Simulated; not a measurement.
ZnSnP2 (chalcopyrite, I-42d) at seven volumes, plane-wave PAW HSE06, shape and atoms relaxed at each. One row is withheld.

```tsv
V (Å³/atom)	P (GPa)
20.738	?
21.422	5.15
22.105	2.37
22.789	0.00
23.472	-2.01
24.156	-3.71
24.840	-5.16
```

### Question
Fit the shown pressures and predict the withheld one.

### Answer
Third-order Birch–Murnaghan: P = (3/2)B₀(x^(7/2) − x^(5/2))[1 + (3/4)(B′ − 4)(x − 1)] with x = (V₀/V)^(2/3). Least squares on the six rows gives V₀ = 22.789 Å³/atom, B₀ = 72.53 GPa, B′ = 4.46. At V = 20.738, x = 1.0649 and P = 8.45 GPa. The run itself gave 8.43 GPa.

The cell was relaxed with HSE06 under the symmetry of its start. Spin–orbit coupling is left out wherever it is not named.

Potentials: the later of the program's two PAW sets.
